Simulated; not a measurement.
Input file for the program:

Input:
```yaml
crystal:
  lattice:
    - [5.446631679, 0.0, 0.0]
    - [-2.7233158395, 4.716921399, 0.0]
    - [0.0, 0.0, 13.2822579248]
  atoms:
    - { symbol: Nb, position: [0.0, 0.0, 0.25] }
    - { symbol: Nb, position: [0.0, 0.0, 0.75] }
    - { symbol: Nb, position: [0.3333333333, 0.6666666667, 0.411239411] }
    - { symbol: Nb, position: [0.6666666667, 0.3333333333, 0.588760589] }
    - { symbol: Nb, position: [0.6666666667, 0.3333333333, 0.911239411] }
    - { symbol: Nb, position: [0.3333333333, 0.6666666667, 0.088760589] }
    - { symbol: Rh, position: [0.504015555, 0.495984445, 0.25] }
    - { symbol: Rh, position: [0.495984445, 0.504015555, 0.75] }
    - { symbol: Rh, position: [0.00803111, 0.504015555, 0.75] }
    - { symbol: Rh, position: [0.99196889, 0.495984445, 0.25] }
    - { symbol: Rh, position: [0.504015555, 0.00803111, 0.25] }
    - { symbol: Rh, position: [0.495984445, 0.99196889, 0.75] }
    - { symbol: Rh, position: [0.1659224709, 0.3318449418, 0.9173001333] }
    - { symbol: Rh, position: [0.8340775291, 0.6681550582, 0.0826998667] }
    - { symbol: Rh, position: [0.8340775291, 0.1659224709, 0.4173001333] }
    - { symbol: Rh, position: [0.1659224709, 0.8340775291, 0.5826998667] }
    - { symbol: Rh, position: [0.6681550582, 0.8340775291, 0.9173001333] }
    - { symbol: Rh, position: [0.3318449418, 0.1659224709, 0.0826998667] }
    - { symbol: Rh, position: [0.8340775291, 0.6681550582, 0.4173001333] }
    - { symbol: Rh, position: [0.1659224709, 0.3318449418, 0.5826998667] }
    - { symbol: Rh, position: [0.1659224709, 0.8340775291, 0.9173001333] }
    - { symbol: Rh, position: [0.8340775291, 0.1659224709, 0.0826998667] }
    - { symbol: Rh, position: [0.3318449418, 0.1659224709, 0.4173001333] }
    - { symbol: Rh, position: [0.6681550582, 0.8340775291, 0.5826998667] }
kpoints:
  mp_grid: { grid: [9, 9, 3] }
basis: { xc_grid: 2 }
hamiltonian:
  xc: pbesol
  pseudopotentials: { kind: paw }
scf:
  occupations: { method: gaussian, width: 0.1 }
relax:
  f_tol: 0.002
  max_steps: 60
  cell: { stress_tol: 0.015 }
output: { eigenvalues: true }
```

Output (shortened):

```
Pseudopotential: Nb, paw, valence charge 13
Pseudopotential: Rh, paw, valence charge 17
Functional definition: PBEsol
Crystal: 24 atoms, lattice volume = 341.239 Å³
Basis set: ecut = 420 eV, 6639 PW (Γ), exchange–correlation on 80×80×180 points (8 copies of the dense FFT grid, shifted against one another)
Bands: 231, of which v1, the nominal top of the filled ones, is band 192 counted from 1 (191 counted from 0)
Symmetry: 24 space group operations
Space group: P63/mmc (ITA 194), of the structure as read, at distance tolerance 7.0e-5 Å
k-points: 24 of 243
SCF 1 converged in 8 iterations: F = -141083.479789 eV  dr2 = 4.52e-9
relax step   1: F+E_penalty+E_count = -141083.47978926 eV  Δ(F+E_penalty+E_count) = +0.000e0 eV  max|allowed force component| = 2.177e-2 eV/Å  Δτ_max = 0.0000 Å  P = -0.017 GPa  Ω = 341.239 Å³  (8 SCF iters, dr2 threshold 1.00e-7 eV, accepted)
Crystal: 24 atoms, lattice volume = 341.208 Å³
Basis set: ecut = 420 eV, 6663 PW (Γ), exchange–correlation on 80×80×180 points (8 copies of the dense FFT grid, shifted against one another)
SCF 2 converged in 6 iterations: F = -141083.479920 eV  dr2 = 2.69e-9
relax step   2: F+E_penalty+E_count = -141083.47991969 eV  Δ(F+E_penalty+E_count) = -1.304e-4 eV  max|allowed force component| = 4.825e-3 eV/Å  Δτ_max = 0.0020 Å  P = +0.020 GPa  Ω = 341.208 Å³  energy of the carried Pulay correction = +1.569e-5 eV  (6 SCF …
Crystal: 24 atoms, lattice volume = 341.230 Å³
SCF 3 converged in 6 iterations: F = -141083.479962 eV  dr2 = 1.74e-10
relax step   3: F+E_penalty+E_count = -141083.47996240 eV  Δ(F+E_penalty+E_count) = -4.270e-5 eV  max|allowed force component| = 3.210e-4 eV/Å  Δτ_max = 0.0003 Å  P = -0.002 GPa  Ω = 341.230 Å³  energy of the carried Pulay correction = +4.542e-6 eV  (6 SCF …
Crystal: 24 atoms, lattice volume = 341.230 Å³
SCF 4 converged in 8 iterations: F = -141083.479963 eV  dr2 = 1.08e-15
relax step   4: F+E_penalty+E_count = -141083.47996294 eV  Δ(F+E_penalty+E_count) = -5.433e-7 eV  max|allowed force component| = 3.233e-4 eV/Å  Δτ_max = 0.0000 Å  P = -0.001 GPa  Ω = 341.230 Å³  stress off target by 2.76e-3 GPa  SCF on the basis re-selected …
SCF converged after 8 iterations
Stability not checked: this state was not tested for a lower state beside it, because too few of the mixer's solves of this state at the end of the SCF gave a …
Free energy (F): -141083.479963 eV
Harris-Foulkes:  -141083.479963 eV  (|F-HF|=2.91e-11)
Internal energy: -141083.424787 eV  (E = F + TS)
E sigma→0 (E₀):  -141083.452375 eV
Entropy (-TS):   -0.055176 eV (-2.299 meV/atom)
Fermi energy:    21.956449 eV
--- Per-component energies (eV) ---
  E_band       = -1786.273919
  E_kinetic    = 12713.706709
  E_local      = -32915.721961  (includes V_loc(G=0)·N_el)
  E_nonlocal   = 7125.936012
  E_hartree    = 11565.543184
  E_xc         = -5034.984333
  E_vxc        = -6300.959542  (∫ρ·V_xc dr)
  E_paw        = -81532.367294  (= ΣΔE_a)
  E_vpaw       = -5540.336204  (= ΣTr[D̂ρ^β])
  E_aug_tail   = 0.014695  (compensation charges beyond the density's cutoff)
  E_ewald      = -53011.655646
  E_core_change = 6.103848  (= ΣΔE_core)
  E_smearing   = -0.055176  (= −TS)
  E_closure    =  0.000000  (closes the sum)
  Σ components = -141083.479963   (vs F -141083.479963, Δ=0.00e0)
--- Forces (eV/Å), atoms counted from 1 ---
  atom   1  Nb     0.00000000     0.00000000     0.00000000
  atom   2  Nb     0.00000000     0.00000000     0.00000000
  atom   3  Nb     0.00000000     0.00000000     0.00019056
  atom   4  Nb     0.00000000     0.00000000    -0.00019056
  atom   5  Nb     0.00000000     0.00000000     0.00019056
  atom   6  Nb     0.00000000     0.00000000    -0.00019056
  atom   7  Rh    -0.00027996     0.00016164     0.00000000
  atom   8  Rh     0.00027996    -0.00016164     0.00000000
  atom   9  Rh    -0.00027996    -0.00016164     0.00000000
  atom  10  Rh     0.00027996     0.00016164     0.00000000
  atom  11  Rh     0.00000000    -0.00032327     0.00000000
  atom  12  Rh     0.00000000     0.00032327     0.00000000
  atom  13  Rh     0.00000000     0.00015945     0.00028366
  atom  14  Rh     0.00000000    -0.00015945    -0.00028366
  atom  15  Rh    -0.00013809     0.00007972     0.00028366
  atom  16  Rh     0.00013809    -0.00007972    -0.00028366
  atom  17  Rh    -0.00013809    -0.00007972     0.00028366
  atom  18  Rh     0.00013809     0.00007972    -0.00028366
  atom  19  Rh     0.00000000    -0.00015945     0.00028366
  atom  20  Rh     0.00000000     0.00015945    -0.00028366
  atom  21  Rh     0.00013809    -0.00007972     0.00028366
  atom  22  Rh    -0.00013809     0.00007972    -0.00028366
  atom  23  Rh     0.00013809     0.00007972     0.00028366
  atom  24  Rh    -0.00013809    -0.00007972    -0.00028366
  max |Σ_I F_I| component: 3.23e-17 eV/Å
--- Stress (GPa, compression-positive) ---
       -0.000863       0.000000       0.000000
        0.000000      -0.000863       0.000000
        0.000000       0.000000      -0.002758
  P = ⅓ Tr σ = -0.0015 GPa (-0.015 kbar)
--- Band table (eV; the first three rows and the last of 24) ---
  k-point 0: bands = ["-56.6220", "-56.6189", "-56.5640", "-56.5640", "-56.5636", "-56.5636", "-56.5582", "-56.5489", "-56.5211", "-56.5151", "-56.5000", "-56.5000", "-56.4978", "-56.4978", "-56.4819", "-56.4819", "-56.4802", "-56.4802", "-33.2156", …
  k-point 1: bands = ["-56.6213", "-56.6197", "-56.5639", "-56.5639", "-56.5637", "-56.5637", "-56.5561", "-56.5515", "-56.5193", "-56.5163", "-56.4995", "-56.4995", "-56.4984", "-56.4984", "-56.4814", "-56.4814", "-56.4806", "-56.4806", "-33.2156", …
  k-point 2: bands = ["-56.6206", "-56.6176", "-56.5654", "-56.5649", "-56.5640", "-56.5636", "-56.5567", "-56.5477", "-56.5201", "-56.5141", "-56.5015", "-56.5000", "-56.4991", "-56.4978", "-56.4829", "-56.4819", "-56.4811", "-56.4802", "-33.2159", …
  k-point 23: bands = ["-56.6014", "-56.6014", "-56.5817", "-56.5817", "-56.5659", "-56.5647", "-56.5340", "-56.5317", "-56.5169", "-56.5169", "-56.5110", "-56.5110", "-56.4979", "-56.4968", "-56.4873", "-56.4873", "-56.4861", "-56.4861", "-33.2180", …
--- Relaxed structure (3 steps of the walk, 3 accepted, 1 SCFs on fresh bases) ---
  F+E_penalty+E_count = -141083.47996294 eV   max|allowed force component| = 3.233e-4 eV/Å   (the final SCF, on the basis selected at the relaxed cell)
  cell:  # Å, volume = 341.2300 Å³
    - [5.447460977393306, 0.0, 0.0]
    - [-2.723730488696653, 4.717639592547011, 0.0]
    - [0.0, 0.0, 13.277865954787918]
  atoms:
    - { symbol: Nb, position: [0.0, 0.0, 0.25] }
    - { symbol: Nb, position: [0.0, 0.0, 0.75] }
    - { symbol: Nb, position: [0.3333333333333333, 0.6666666666666667, 0.41111584161392495] }
    - { symbol: Nb, position: [0.6666666666666667, 0.33333333333333337, 0.5888841583860749] }
    - { symbol: Nb, position: [0.6666666666666667, 0.33333333333333337, 0.911115841613925] }
    - { symbol: Nb, position: [0.3333333333333333, 0.6666666666666667, 0.08888415838607501] }
    - { symbol: Rh, position: [0.5039774329957347, 0.49602256700426534, 0.25] }
    - { symbol: Rh, position: [0.4960225670042653, 0.5039774329957347, 0.75] }
    - { symbol: Rh, position: [0.007954865991469523, 0.5039774329957347, 0.75] }
    - { symbol: Rh, position: [0.9920451340085306, 0.49602256700426534, 0.25] }
    - { symbol: Rh, position: [0.5039774329957347, 0.007954865991469476, 0.25] }
    - { symbol: Rh, position: [0.49602256700426534, 0.9920451340085307, 0.75] }
    - { symbol: Rh, position: [0.16588999237166177, 0.33177998474332354, 0.9173083258732682] }
    - { symbol: Rh, position: [0.8341100076283383, 0.6682200152566765, 0.08269167412673176] }
    - { symbol: Rh, position: [0.8341100076283384, 0.16588999237166177, 0.41730832587326827] }
    - { symbol: Rh, position: [0.16588999237166174, 0.8341100076283383, 0.5826916741267316] }
    - { symbol: Rh, position: [0.6682200152566766, 0.8341100076283383, 0.9173083258732682] }
    - { symbol: Rh, position: [0.33177998474332343, 0.16588999237166177, 0.08269167412673176] }
    - { symbol: Rh, position: [0.8341100076283383, 0.6682200152566765, 0.41730832587326827] }
    - { symbol: Rh, position: [0.16588999237166177, 0.33177998474332354, 0.5826916741267316] }
    - { symbol: Rh, position: [0.16588999237166174, 0.8341100076283383, 0.9173083258732682] }
    - { symbol: Rh, position: [0.8341100076283384, 0.16588999237166177, 0.08269167412673176] }
    - { symbol: Rh, position: [0.33177998474332343, 0.16588999237166177, 0.41730832587326827] }
    - { symbol: Rh, position: [0.6682200152566766, 0.8341100076283383, 0.5826916741267316] }
```

Cost: very roughly 6 core-minutes on shared cores.

Space group P6_3/mmc. The workflow started from a Materials Project entry (that database holds measured and hypothetical structures alike); the Crystallography Open Database copy checked does not list it. COD files the formula under space group No. 221. Whether it is the stable phase at ambient conditions was not checked. The PBEsol relaxation kept the symmetry of its start; whether a distortion lowers the energy is not shown. No spin polarisation was allowed. Spin–orbit coupling is left out wherever it is not named.

Potentials: the later of the program's two PAW sets.

The program is a plane-wave DFT code.
